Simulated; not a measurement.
Input:

Input:
```yaml
crystal:
  lattice:
    - [5.0464121832, 0.0, 0.0]
    - [0.0, 9.9827254134, 0.0]
    - [0.0, 0.0, 5.2186685767]
  atoms:
    - { symbol: Hf, position: [0.7542240714, 0.1152995707, 0.4643067942] }
    - { symbol: Hf, position: [0.2457759286, 0.8847004293, 0.5356932058] }
    - { symbol: Hf, position: [0.7457759286, 0.8847004293, 0.9643067942] }
    - { symbol: Hf, position: [0.2542240714, 0.1152995707, 0.0356932058] }
    - { symbol: Hf, position: [0.2542240714, 0.3847004293, 0.5356932058] }
    - { symbol: Hf, position: [0.7457759286, 0.6152995707, 0.4643067942] }
    - { symbol: Hf, position: [0.2457759286, 0.6152995707, 0.0356932058] }
    - { symbol: Hf, position: [0.7542240714, 0.3847004293, 0.9643067942] }
    - { symbol: O, position: [0.9974652965, 0.4767781807, 0.2615930163] }
    - { symbol: O, position: [0.0025347035, 0.5232218193, 0.7384069837] }
    - { symbol: O, position: [0.5025347035, 0.5232218193, 0.7615930163] }
    - { symbol: O, position: [0.4974652965, 0.4767781807, 0.2384069837] }
    - { symbol: O, position: [0.4974652965, 0.0232218193, 0.7384069837] }
    - { symbol: O, position: [0.5025347035, 0.9767781807, 0.2615930163] }
    - { symbol: O, position: [0.0025347035, 0.9767781807, 0.2384069837] }
    - { symbol: O, position: [0.9974652965, 0.0232218193, 0.7615930163] }
    - { symbol: O, position: [0.6277872665, 0.2903478557, 0.6249313722] }
    - { symbol: O, position: [0.3722127335, 0.7096521443, 0.3750686278] }
    - { symbol: O, position: [0.8722127335, 0.7096521443, 0.1249313722] }
    - { symbol: O, position: [0.1277872665, 0.2903478557, 0.8750686278] }
    - { symbol: O, position: [0.1277872665, 0.2096521443, 0.3750686278] }
    - { symbol: O, position: [0.8722127335, 0.7903478557, 0.6249313722] }
    - { symbol: O, position: [0.3722127335, 0.7903478557, 0.8750686278] }
    - { symbol: O, position: [0.6277872665, 0.2096521443, 0.1249313722] }
kpoints:
  mp_grid: { grid: [6, 3, 6] }
hamiltonian:
  xc: pbesol
  pseudopotentials: { paw: { folder: ./paw }, kind: paw }
scf:
  occupations: { method: fixed }
dielectric: {}
```

Output (shortened):

```
Pseudopotential: Hf, paw, valence charge 26
Pseudopotential: O, paw, valence charge 6
Functional definition: PBEsol
Crystal: 24 atoms, lattice volume = 262.901 Å³
Basis set: ecut = 420 eV, 5169 PW (Γ), exchange–correlation on 72×144×72 points (8 copies of the dense FFT grid, shifted against one another)
Bands: 183, of which v1, the nominal top of the filled ones, is band 152 counted from 1 (151 counted from 0)
Symmetry: 8 space group operations
k-points: 56 of 108 (irreducible under 1 space group operation, time reversal used)
SCF iter   1: F=—  HF=-133813.534845 eV  |F-HF|=—  |Δ(HF+E_count)|=         —  Δρ=9.40e-2  dr2=1.79e1  ethr=3.10e-3  ⟨swp⟩=4.1  Hψ=28232  notcnv=0  defer=1342
preconditioner: auto → Resta (q_TF=auto, 2.795 Å⁻¹)
SCF iter   2: F=—  HF=-133809.476876 eV  |F-HF|=—  |Δ(HF+E_count)|=    4.06e0  Δρ=4.22e-2  dr2=3.96e0  ethr=3.10e-3  ⟨swp⟩=2.2  Hψ=20298  notcnv=0  defer=1340
SCF iter   3: F=—  HF=-133808.380508 eV  |F-HF|=—  |Δ(HF+E_count)|=    1.10e0  Δρ=2.21e-2  dr2=1.16e0  ethr=1.30e-3  ⟨swp⟩=2.0  Hψ=15264  notcnv=0  defer=1595
SCF iter   4: F=—  HF=-133808.125724 eV  |F-HF|=—  |Δ(HF+E_count)|=   2.55e-1  Δρ=7.84e-3  dr2=9.33e-2  ethr=3.80e-4  ⟨swp⟩=2.3  Hψ=17780  notcnv=0  defer=1576
SCF iter   5: F=—  HF=-133808.181475 eV  |F-HF|=—  |Δ(HF+E_count)|=   5.58e-2  Δρ=3.36e-3  dr2=3.13e-2  ethr=3.07e-5  ⟨swp⟩=2.0  Hψ=16086  notcnv=0  defer=1619
SCF iter   6: F=—  HF=-133808.164347 eV  |F-HF|=—  |Δ(HF+E_count)|=   1.71e-2  Δρ=6.80e-4  dr2=1.07e-3  ethr=1.03e-5  ⟨swp⟩=2.0  Hψ=17866  notcnv=0  defer=1613
SCF iter   7: F=—  HF=-133808.166030 eV  |F-HF|=—  |Δ(HF+E_count)|=   1.68e-3  Δρ=4.26e-4  dr2=3.55e-4  ethr=3.51e-7  ⟨swp⟩=2.0  Hψ=17435  notcnv=0  defer=1563
SCF iter   8: F=—  HF=-133808.166063 eV  |F-HF|=—  |Δ(HF+E_count)|=   3.28e-5  Δρ=2.74e-4  dr2=1.56e-4  ethr=1.17e-7  ⟨swp⟩=2.0  Hψ=15753  notcnv=0  defer=1335
SCF iter  13: F=-133808.166312 eV  HF=-133808.166312 eV  |F-HF|=2.91e-11  |Δ(HF+E_count)|=  5.82e-11  Δρ=1.76e-7  dr2=6.20e-11  ethr=1.00e-12  ⟨swp⟩=11.6  Hψ=47603  notcnv=0
SCF 1 converged in 13 iterations: F = -133808.166312 eV  dr2 = 6.20e-11
NSCF: frozen V_eff on 4 k-points
DFPT response loops at Γ: preconditioner auto → Resta (q_TF=auto, 2.795 Å⁻¹)  ε∞=3.8 (no band partly filled) …
SCF converged after 13 iterations
Free energy (F): -133808.166312 eV
Harris-Foulkes:  -133808.166312 eV  (|F-HF|=2.91e-11)
Internal energy: -133808.166312 eV  (E = F + TS)
E sigma→0 (E₀):  -133808.166312 eV
Fermi energy:    13.746703 eV
--- Per-component energies (eV) ---
  E_band       = -61.217682
  E_kinetic    = 5942.195289
  E_local      = -56598.719874  (includes V_loc(G=0)·N_el)
  E_nonlocal   = 1411.011185
  E_hartree    = 26949.592708
  E_xc         = -3247.681893
  E_vxc        = -3489.055598  (∫ρ·V_xc dr)
  E_paw        = -63145.405005  (= ΣΔE_a)
  E_vpaw       = -1225.847303  (= ΣTr[D̂ρ^β])
  E_aug_tail   = 0.012920  (compensation charges beyond the density's cutoff)
  E_ewald      = -45129.744699
  E_core_change = 10.573056  (= ΣΔE_core)
  E_smearing   =  0.000000  (= −TS)
  E_closure    =  0.000000  (closes the sum)
  Σ components = -133808.166312   (vs F -133808.166312, Δ=0.00e0)
  [band-id]    e_kinetic+e_local+e_nonlocal+2·e_hartree+e_vxc+e_vpaw+e_augmentation_tail = -61.217964   (vs E_band -61.217682, Δ=-2.82e-4)
--- Band table (eV; the first three rows and the last of 56) ---
  k-point 0: bands = ["-46.4609", "-46.4552", "-46.4448", "-46.4392", "-46.4385", "-46.4382", "-46.4372", "-46.4369", "-15.5529", "-15.5272", "-15.5263", "-15.4589", "-15.4219", "-15.3506", "-15.3104", "-15.2720", "-15.2580", "-15.2253", "-15.2183", …
  k-point 1: bands = ["-46.4596", "-46.4544", "-46.4453", "-46.4419", "-46.4384", "-46.4374", "-46.4371", "-46.4368", "-15.5380", "-15.5076", "-15.4997", "-15.4428", "-15.4242", "-15.3757", "-15.3069", "-15.2991", "-15.2856", "-15.2422", "-15.2261", …
  k-point 2: bands = ["-46.4562", "-46.4522", "-46.4468", "-46.4463", "-46.4385", "-46.4378", "-46.4365", "-46.4364", "-15.5024", "-15.4544", "-15.4303", "-15.4212", "-15.4131", "-15.3989", "-15.3371", "-15.3255", "-15.3110", "-15.2957", "-15.2714", …
  k-point 55: bands = ["-46.4478", "-46.4478", "-46.4467", "-46.4467", "-46.4410", "-46.4410", "-46.4399", "-46.4399", "-15.4739", "-15.4739", "-15.4499", "-15.4499", "-15.4177", "-15.4177", "-15.3760", "-15.3760", "-15.2870", "-15.2870", "-15.2442", …
--- Dielectric response (ions clamped): 3 representative field directions + reference, on 56 of 108 k-points (Σ response iterations 33) ---
  ε∞ (high-frequency dielectric tensor):
        5.034159     0.000000     0.000000
        0.000000     5.292736     0.000000
        0.000000     0.000000     5.166636
  Born effective charges Z* (e; rows j = field, columns β = displacement):
    site 0:
         4.94413   -0.25557   -0.04037
        -0.04574    5.47054   -0.38771
        -0.13106   -0.01429    5.30205
    site 1:
         4.94413   -0.25557   -0.04037
        -0.04574    5.47054   -0.38771
        -0.13106   -0.01429    5.30205
    site 2:
         4.94413   -0.25557    0.04037
        -0.04574    5.47054    0.38771
         0.13106    0.01429    5.30205
    site 3:
         4.94413   -0.25557    0.04037
        -0.04574    5.47054    0.38771
         0.13106    0.01429    5.30205
    site 4:
         4.94413    0.25557    0.04037
         0.04574    5.47054   -0.38771
         0.13106   -0.01429    5.30205
    site 5:
         4.94413    0.25557    0.04037
         0.04574    5.47054   -0.38771
         0.13106   -0.01429    5.30205
    site 6:
         4.94413    0.25557   -0.04037
         0.04574    5.47054    0.38771
        -0.13106    0.01429    5.30205
    site 7:
         4.94413    0.25557   -0.04037
         0.04574    5.47054    0.38771
        -0.13106    0.01429    5.30205
    site 8:
        -2.50530    0.03850   -0.33668
         0.08541   -2.50339    0.04637
        -0.29220    0.01418   -2.75063
    site 9:
        -2.50530    0.03850   -0.33668
         0.08541   -2.50339    0.04637
        -0.29220    0.01418   -2.75063
    site 10:
        -2.50530    0.03850    0.33668
         0.08541   -2.50339   -0.04637
         0.29220   -0.01418   -2.75063
    site 11:
        -2.50530    0.03850    0.33668
         0.08541   -2.50339   -0.04637
         0.29220   -0.01418   -2.75063
    site 12:
        -2.50530   -0.03850    0.33668
        -0.08541   -2.50339    0.04637
         0.29220    0.01418   -2.75063
    site 13:
        -2.50530   -0.03850    0.33668
        -0.08541   -2.50339    0.04637
         0.29220    0.01418   -2.75063
    site 14:
        -2.50530   -0.03850   -0.33668
        -0.08541   -2.50339   -0.04637
        -0.29220   -0.01418   -2.75063
    site 15:
        -2.50530   -0.03850   -0.33668
        -0.08541   -2.50339   -0.04637
        -0.29220   -0.01418   -2.75063
    site 16:
        -2.43883    0.59227   -0.33037
         0.65450   -2.96715   -0.80271
        -0.33600   -0.98807   -2.55142
    site 17:
        -2.43883    0.59227   -0.33037
         0.65450   -2.96715   -0.80271
        -0.33600   -0.98807   -2.55142
    site 18:
        -2.43883    0.59227    0.33037
         0.65450   -2.96715    0.80271
         0.33600    0.98807   -2.55142
    site 19:
        -2.43883    0.59227    0.33037
         0.65450   -2.96715    0.80271
         0.33600    0.98807   -2.55142
    site 20:
        -2.43883   -0.59227    0.33037
        -0.65450   -2.96715   -0.80271
         0.33600   -0.98807   -2.55142
    site 21:
        -2.43883   -0.59227    0.33037
        -0.65450   -2.96715   -0.80271
         0.33600   -0.98807   -2.55142
    site 22:
        -2.43883   -0.59227   -0.33037
        -0.65450   -2.96715    0.80271
        -0.33600    0.98807   -2.55142
    site 23:
        -2.43883   -0.59227   -0.33037
        -0.65450   -2.96715    0.80271
        -0.33600    0.98807   -2.55142
  Z* charge neutrality: 6.852e-5 e pre-enforcement
  k-mesh period / interband length: 29.9 Å / 1.41 Å = 21.17 at k = (0.0000, 0.0000, 0.0000), direct gap 4.480 eV — 14 or more, which is no proof of convergence
```

Cost: roughly 26 core-minutes on shared cores.

Space group Pbca. The workflow started from a Materials Project entry (that database holds measured and hypothetical structures alike); the Crystallography Open Database files this formula in space group No. 61, but the cells were not matched. It is not the phase usual at ambient conditions (space group No. 14, 29). The cell was relaxed with PBEsol under the symmetry of its start; whether a distortion lowers the energy is not shown. No spin polarisation was allowed. Scalar-relativistic: spin–orbit coupling is off unless named, which matters more the heavier the elements.

Potentials: the earlier of the program's two PAW sets. The files were generated under PBE; for other functionals the program regenerates the frozen cores, and for LDA and PBEsol the local potential too.

The program is a plane-wave DFT code.
